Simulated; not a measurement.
Input file for the program:

Input:
```yaml
crystal:
  lattice:
    - [3.3580494332, 0.0, 0.0]
    - [-1.6790247166, 2.9081561163, 0.0]
    - [0.0, 0.0, 16.552174737]
  atoms:
    - { symbol: Ti, position: [0.0, 0.0, 0.5] }
    - { symbol: Ti, position: [0.0, 0.0, 0.8331550008] }
    - { symbol: Ti, position: [0.0, 0.0, 0.1668449992] }
    - { symbol: S, position: [0.3333333333, 0.6666666667, 0.5863572027] }
    - { symbol: S, position: [0.3333333333, 0.6666666667, 0.9195214143] }
    - { symbol: S, position: [0.3333333333, 0.6666666667, 0.2532091493] }
    - { symbol: S, position: [0.6666666667, 0.3333333333, 0.7467908507] }
    - { symbol: S, position: [0.6666666667, 0.3333333333, 0.0804785857] }
    - { symbol: S, position: [0.6666666667, 0.3333333333, 0.4136427973] }
kpoints:
  mp_grid: { grid: [14, 14, 3] }
basis: { xc_grid: 2 }
hamiltonian:
  xc: pbe
  dispersion: d3bj
  pseudopotentials: { kind: paw }
scf:
  occupations: { method: gaussian, width: 0.05 }
relax:
  f_tol: 0.01
  max_steps: 60
  cell: { stress_tol: 0.015 }
output: { eigenvalues: true }
```

Output (shortened):

```
Pseudopotential: Ti, paw, valence charge 12
Pseudopotential: S, paw, valence charge 6
Functional definition: PBE
Crystal: 9 atoms, lattice volume = 161.644 Å³
Basis set: ecut = 420 eV, 3211 PW (Γ), exchange–correlation on 48×48×240 points (8 copies of the dense FFT grid, shifted against one another)
Bands: 45, of which v1, the nominal top of the filled ones, is band 36 counted from 1 (35 counted from 0)
Symmetry: 12 space group operations
Space group: P-3m1 (ITA 164), of the structure as read, at distance tolerance 5.4e-5 Å
k-points: 64 of 588
SCF iter   1: F=—  HF=-12926.534735 eV  |F-HF|=—  |Δ(HF+E_count)|=         —  Δρ=3.82e-3  dr2=4.53e-2  ethr=1.77e-3  ⟨swp⟩=5.8  Hψ=11318  notcnv=0
preconditioner: auto → Kerker (q_TF=auto, 2.384 Å⁻¹)
SCF iter   2: F=—  HF=-12926.528983 eV  |F-HF|=—  |Δ(HF+E_count)|=   5.75e-3  Δρ=1.61e-3  dr2=8.46e-3  ethr=6.30e-5  ⟨swp⟩=1.9  Hψ=3635  notcnv=0  defer=105
preconditioner: auto → Resta (q_TF=auto, 2.384 Å⁻¹)
SCF iter   3: F=—  HF=-12926.528878 eV  |F-HF|=—  |Δ(HF+E_count)|=   1.05e-4  Δρ=2.83e-4  dr2=2.44e-4  ethr=1.17e-5  ⟨swp⟩=2.0  Hψ=3385  notcnv=0  defer=105
SCF iter   4: F=—  HF=-12926.528895 eV  |F-HF|=—  |Δ(HF+E_count)|=   1.70e-5  Δρ=7.46e-5  dr2=1.00e-5  ethr=3.39e-7  ⟨swp⟩=2.0  Hψ=3865  notcnv=0  defer=105
SCF iter   5: F=—  HF=-12926.528464 eV  |F-HF|=—  |Δ(HF+E_count)|=   4.31e-4  Δρ=1.90e-5  dr2=9.96e-7  ethr=1.40e-8  ⟨swp⟩=2.0  Hψ=3787  notcnv=0  defer=105
SCF iter   6: F=-12926.528465 eV  HF=-12926.528465 eV  |F-HF|=5.03e-8  |Δ(HF+E_count)|=   7.74e-7  Δρ=4.96e-6  dr2=4.44e-8  ethr=1.39e-10  ⟨swp⟩=8.8  Hψ=11843  notcnv=0
SCF 1 converged in 6 iterations: F = -12926.528465 eV  dr2 = 4.44e-8
relax step   1: F+E_penalty+E_count = -12926.52846506 eV  Δ(F+E_penalty+E_count) = +0.000e0 eV  max|allowed force component| = 1.252e-2 eV/Å  Δτ_max = 0.0000 Å  P = +0.063 GPa  Ω = 161.644 Å³  (6 SCF iters, dr2 threshold 1.00e-7 eV, accepted)
Crystal: 9 atoms, lattice volume = 162.433 Å³
iter 1 solved again at ethr=1.03e-5 eV; its pass at ethr=3.10e-3 eV (dr2=7.43e-3 eV) is discarded
SCF iter   1: F=—  HF=-12926.529349 eV  |F-HF|=—  |Δ(HF+E_count)|=         —  Δρ=1.39e-3  dr2=7.41e-3  ethr=1.03e-5  ⟨swp⟩=1.8  Hψ=11449  notcnv=0
preconditioner: auto → Resta (q_TF=auto, 2.382 Å⁻¹)
SCF iter   2: F=—  HF=-12926.528735 eV  |F-HF|=—  |Δ(HF+E_count)|=   6.14e-4  Δρ=6.77e-4  dr2=1.46e-3  ethr=1.03e-5  ⟨swp⟩=1.1  Hψ=2886  notcnv=0
SCF iter   3: F=—  HF=-12926.528574 eV  |F-HF|=—  |Δ(HF+E_count)|=   1.61e-4  Δρ=1.14e-4  dr2=3.74e-5  ethr=2.03e-6  ⟨swp⟩=2.3  Hψ=3735  notcnv=0
SCF iter   4: F=—  HF=-12926.528270 eV  |F-HF|=—  |Δ(HF+E_count)|=   3.04e-4  Δρ=3.38e-5  dr2=2.84e-6  ethr=5.19e-8  ⟨swp⟩=2.3  Hψ=4200  notcnv=0
SCF iter   5: F=—  HF=-12926.528188 eV  |F-HF|=—  |Δ(HF+E_count)|=   8.18e-5  Δρ=9.96e-6  dr2=2.77e-7  ethr=3.94e-9  ⟨swp⟩=2.1  Hψ=4151  notcnv=0
SCF iter   6: F=-12926.528188 eV  HF=-12926.528188 eV  |F-HF|=1.08e-8  |Δ(HF+E_count)|=   1.46e-7  Δρ=2.35e-6  dr2=1.28e-8  ethr=2.90e-11  ⟨swp⟩=3.3  Hψ=11683  notcnv=0
SCF 2 converged in 6 iterations: F = -12926.528188 eV  dr2 = 1.28e-8
relax step   2: F+E_penalty+E_count = -12926.52818808 eV  Δ(F+E_penalty+E_count) = +2.770e-4 eV  max|allowed force component| = 2.769e-2 eV/Å  Δτ_max = 0.0184 Å  P = -0.011 GPa  Ω = 162.433 Å³  energy of the carried Pulay correction = -4.845e-5 eV  (6 SCF …
Crystal: 9 atoms, lattice volume = 162.046 Å³
iter 1 solved again at ethr=4.58e-6 eV; its pass at ethr=3.10e-3 eV (dr2=3.30e-3 eV) is discarded
SCF iter   1: F=—  HF=-12926.529352 eV  |F-HF|=—  |Δ(HF+E_count)|=         —  Δρ=9.83e-4  dr2=3.44e-3  ethr=4.58e-6  ⟨swp⟩=2.4  Hψ=11355  notcnv=0
preconditioner: auto → Kerker (q_TF=auto, 2.383 Å⁻¹)
SCF iter   2: F=—  HF=-12926.529162 eV  |F-HF|=—  |Δ(HF+E_count)|=   1.91e-4  Δρ=5.27e-4  dr2=1.22e-3  ethr=4.58e-6  ⟨swp⟩=1.0  Hψ=2881  notcnv=0
preconditioner: auto → Resta (q_TF=auto, 2.383 Å⁻¹)
SCF iter   3: F=—  HF=-12926.529073 eV  |F-HF|=—  |Δ(HF+E_count)|=   8.85e-5  Δρ=3.07e-4  dr2=3.11e-4  ethr=1.69e-6  ⟨swp⟩=2.2  Hψ=3514  notcnv=0
SCF iter   4: F=—  HF=-12926.529040 eV  |F-HF|=—  |Δ(HF+E_count)|=   3.33e-5  Δρ=6.56e-5  dr2=2.17e-5  ethr=4.32e-7  ⟨swp⟩=2.0  Hψ=3322  notcnv=0
SCF iter   5: F=—  HF=-12926.528699 eV  |F-HF|=—  |Δ(HF+E_count)|=   3.41e-4  Δρ=3.17e-5  dr2=2.99e-6  ethr=3.02e-8  ⟨swp⟩=2.0  Hψ=4050  notcnv=0
SCF iter   6: F=—  HF=-12926.528616 eV  |F-HF|=—  |Δ(HF+E_count)|=   8.30e-5  Δρ=5.42e-6  dr2=6.69e-8  ethr=4.16e-9  ⟨swp⟩=2.4  Hψ=4071  notcnv=0
SCF iter   7: F=—  HF=-12926.528616 eV  |F-HF|=—  |Δ(HF+E_count)|=   4.68e-8  Δρ=1.17e-6  dr2=2.90e-9  ethr=9.29e-11  ⟨swp⟩=2.0  Hψ=4414  notcnv=0
SCF iter   8: F=—  HF=-12926.528616 eV  |F-HF|=—  |Δ(HF+E_count)|=   3.17e-9  Δρ=4.39e-7  dr2=2.98e-10  ethr=4.02e-12  ⟨swp⟩=2.0  Hψ=4950  notcnv=0
SCF iter  10: F=-12926.528616 eV  HF=-12926.528616 eV  |F-HF|=1.82e-12  |Δ(HF+E_count)|=  2.00e-11  Δρ=2.56e-8  dr2=1.54e-12  ethr=1.00e-12  ⟨swp⟩=5.1  Hψ=11423  notcnv=0
SCF 3 converged in 10 iterations: F = -12926.528616 eV  dr2 = 1.54e-12
relax step   3: F+E_penalty+E_count = -12926.52861631 eV  Δ(F+E_penalty+E_count) = -1.512e-4 eV  max|allowed force component| = 1.831e-3 eV/Å  Δτ_max = 0.0057 Å  P = +0.006 GPa  Ω = 162.046 Å³  energy of the carried Pulay correction = -2.470e-5 eV  (10 SCF iters, accepted)
Crystal: 9 atoms, lattice volume = 162.046 Å³
iter 1 solved again at ethr=6.89e-8 eV; its pass at ethr=3.10e-3 eV (dr2=4.96e-5 eV) is discarded
SCF iter   1: F=—  HF=-12926.529032 eV  |F-HF|=—  |Δ(HF+E_count)|=         —  Δρ=3.52e-5  dr2=4.59e-8  ethr=6.89e-8  ⟨swp⟩=3.1  Hψ=18258  notcnv=0
preconditioner: auto → Resta (q_TF=auto, 2.383 Å⁻¹)
SCF iter   2: F=—  HF=-12926.528634 eV  |F-HF|=—  |Δ(HF+E_count)|=   3.98e-4  Δρ=1.78e-5  dr2=1.25e-8  ethr=6.38e-11  ⟨swp⟩=2.5  Hψ=5245  notcnv=0
SCF iter   3: F=—  HF=-12926.528641 eV  |F-HF|=—  |Δ(HF+E_count)|=   7.01e-6  Δρ=2.61e-6  dr2=7.98e-10  ethr=1.73e-11  ⟨swp⟩=2.2  Hψ=3665  notcnv=0
SCF iter   4: F=—  HF=-12926.528642 eV  |F-HF|=—  |Δ(HF+E_count)|=   1.49e-7  Δρ=2.32e-7  dr2=1.37e-10  ethr=1.11e-12  ⟨swp⟩=1.2  Hψ=3132  notcnv=0
SCF iter   5: F=—  HF=-12926.528642 eV  |F-HF|=—  |Δ(HF+E_count)|=  1.82e-12  Δρ=7.71e-8  dr2=1.35e-11  ethr=1.00e-12  ⟨swp⟩=1.0  Hψ=2880  notcnv=0
iter 6 did not close the SCF: its close was put off for the readings that it lacked (scf_convergence_deferred on its scf_iter line)
SCF iter   6: F=-12926.528642 eV  HF=-12926.528642 eV  |F-HF|=3.64e-12  |Δ(HF+E_count)|=  7.28e-12  Δρ=7.68e-9  dr2=7.68e-14  ethr=1.00e-12  ⟨swp⟩=1.0  Hψ=2880  notcnv=0
iter 7 did not close the SCF: its close was put off for the readings that it lacked (scf_convergence_deferred on its scf_iter line)
SCF iter   7: F=-12926.528642 eV  HF=-12926.528642 eV  |F-HF|=1.82e-12  |Δ(HF+E_count)|=  3.64e-12  Δρ=2.06e-9  dr2=1.51e-14  ethr=1.00e-12  ⟨swp⟩=1.0  Hψ=2880  notcnv=0
iter 8 did not close the SCF: its close was put off for the readings that it lacked (scf_convergence_deferred on its scf_iter line)
SCF iter   8: F=-12926.528642 eV  HF=-12926.528642 eV  |F-HF|=3.64e-12  |Δ(HF+E_count)|=    0.00e0  Δρ=2.06e-9  dr2=1.18e-14  ethr=1.00e-12  ⟨swp⟩=1.0  Hψ=2880  notcnv=0
iter 9 did not close the SCF: its close was put off for the readings that it lacked (scf_convergence_deferred on its scf_iter line)
SCF iter   9: F=-12926.528642 eV  HF=-12926.528642 eV  |F-HF|=5.46e-12  |Δ(HF+E_count)|=  3.64e-12  Δρ=6.75e-10  dr2=1.31e-15  ethr=1.00e-12  ⟨swp⟩=1.0  Hψ=2880  notcnv=0
SCF iter  10: F=-12926.528642 eV  HF=-12926.528642 eV  |F-HF|=1.82e-12  |Δ(HF+E_count)|=  3.64e-12  Δρ=3.96e-11  dr2=3.11e-18  ethr=1.00e-12  ⟨swp⟩=1.0  Hψ=6019  notcnv=0
SCF 4 converged in 10 iterations: F = -12926.528642 eV  dr2 = 3.11e-18
relax step   4: F+E_penalty+E_count = -12926.52864160 eV  Δ(F+E_penalty+E_count) = -2.529e-5 eV  max|allowed force component| = 1.828e-3 eV/Å  Δτ_max = 0.0000 Å  P = +0.006 GPa  Ω = 162.046 Å³  stress off target by 1.10e-2 GPa  SCF on the basis re-selected at …
basis re-selected at this cell: Δ(F+E_penalty+E_count) = -2.529e-5 eV, ΔP =  0.000 GPa vs the last step
the relaxation is at rest under the 12 symmetry operations that the run kept from its start: a minimum is not shown …
SCF converged after 10 iterations
Stability not checked: this state was not tested for a lower state beside it, because too few of the mixer's solves of this state at the end of the SCF gave a …
Free energy (F): -12926.528642 eV
Harris-Foulkes:  -12926.528642 eV  (|F-HF|=1.82e-12)
Internal energy: -12926.527221 eV  (E = F + TS)
E sigma→0 (E₀):  -12926.527932 eV
Entropy (-TS):   -0.001420 eV (-0.158 meV/atom)
Fermi energy:    8.661694 eV
--- Per-component energies (eV) ---
  E_band       = -585.066454
  E_kinetic    = 1461.482059
  E_local      = -4424.095153  (includes V_loc(G=0)·N_el)
  E_nonlocal   = 188.780572
  E_hartree    = 1810.800299
  E_xc         = -879.472047
  E_vxc        = -896.383331  (∫ρ·V_xc dr)
  E_paw        = -6741.020633  (= ΣΔE_a)
  E_vpaw       = -536.451610  (= ΣTr[D̂ρ^β])
  E_aug_tail   = 0.000411  (compensation charges beyond the density's cutoff)
  E_ewald      = -4339.315491
  E_disp       = -3.687238  (pairwise vdW)
  E_smearing   = -0.001420  (= −TS)
  E_closure    =  0.000000  (closes the sum)
  Σ components = -12926.528642   (vs F -12926.528642, Δ=0.00e0)
  [band-id]    e_kinetic+e_local+e_nonlocal+2·e_hartree+e_vxc+e_vpaw+e_augmentation_tail = -585.066454   (vs E_band -585.066454, Δ=-1.13e-7)
--- Forces (eV/Å), atoms counted from 1 ---
  atom   1  Ti     0.00000000     0.00000000     0.00000000
  atom   2  Ti     0.00000000     0.00000000     0.00048764
  atom   3  Ti     0.00000000     0.00000000    -0.00048764
  atom   4  S      0.00000000     0.00000000     0.00152489
  atom   5  S      0.00000000     0.00000000     0.00182766
  atom   6  S      0.00000000     0.00000000     0.00157567
  atom   7  S      0.00000000     0.00000000    -0.00157567
  atom   8  S      0.00000000     0.00000000    -0.00182766
  atom   9  S      0.00000000     0.00000000    -0.00152489
  max |Σ_I F_I| component: 1.85e-17 eV/Å
--- Stress (GPa, compression-positive) ---
        0.003931       0.000000       0.000000
        0.000000       0.003931       0.000000
        0.000000       0.000000       0.010965
  P = ⅓ Tr σ = 0.0063 GPa (0.063 kbar)
--- Band table (eV; the first three rows and the last of 64) ---
  k-point 0: bands = ["-48.8562", "-48.8562", "-48.8562", "-25.0991", "-25.0991", "-25.0989", "-25.0470", "-25.0470", "-25.0470", "-25.0470", "-25.0469", "-25.0469", "-5.3740", "-5.0503", "-5.0499", "-4.0182", "-4.0177", "-3.4668", "2.9784", "4.1072", …
  k-point 1: bands = ["-48.8562", "-48.8562", "-48.8562", "-25.0991", "-25.0990", "-25.0989", "-25.0470", "-25.0470", "-25.0470", "-25.0470", "-25.0469", "-25.0469", "-5.3351", "-5.2223", "-4.8713", "-4.2573", "-3.7480", "-3.5435", "3.1213", "3.5218", …
  k-point 2: bands = ["-48.8555", "-48.8555", "-48.8554", "-25.0975", "-25.0975", "-25.0973", "-25.0546", "-25.0546", "-25.0546", "-25.0487", "-25.0487", "-25.0487", "-5.3094", "-4.9898", "-4.9884", "-3.9908", "-3.9887", "-3.4538", "3.0577", "4.1369", …
  k-point 63: bands = ["-48.8397", "-48.8397", "-48.8396", "-25.1634", "-25.1634", "-25.1634", "-25.1399", "-25.1399", "-25.1398", "-25.0643", "-25.0642", "-25.0642", "-3.3478", "-3.3383", "-3.3305", "-3.2856", "-3.2746", "-3.2589", "3.9426", "4.0052", …
--- Relaxed structure (3 steps of the walk, 2 accepted, 1 SCFs on fresh bases) ---
  F+E_penalty+E_count = -12926.52864160 eV   max|allowed force component| = 1.828e-3 eV/Å   (the final SCF, on the basis selected at the relaxed cell)
  cell:  # Å, volume = 162.0458 Å³
    - [3.3603293364351354, 0.0, 0.0]
    - [-1.6801646682175677, 2.9101305704349327, 0.0]
    - [0.0, 0.0, 16.570798651149694]
  atoms:
    - { symbol: Ti, position: [0.0, 0.0, 0.5000000000000001] }
    - { symbol: Ti, position: [0.0, 0.0, 0.8333119054845287] }
    - { symbol: Ti, position: [0.0, 0.0, 0.16668809451547154] }
    - { symbol: S, position: [0.33333333333333337, 0.6666666666666667, 0.5861760748448347] }
    - { symbol: S, position: [0.33333333333333337, 0.6666666666666667, 0.9194898407299471] }
    - { symbol: S, position: [0.33333333333333337, 0.6666666666666667, 0.25286368576917706] }
    - { symbol: S, position: [0.6666666666666667, 0.33333333333333337, 0.7471363142308229] }
    - { symbol: S, position: [0.6666666666666667, 0.33333333333333337, 0.08051015927005302] }
    - { symbol: S, position: [0.6666666666666667, 0.33333333333333337, 0.4138239251551655] }
```

Cost: about 4 core-minutes (a rough figure) on shared cores.

The PBE+D3(BJ) relaxation kept the symmetry of its start. No spin polarisation was allowed.

Potentials: the later of the program's two PAW sets.

The program is a plane-wave DFT code.
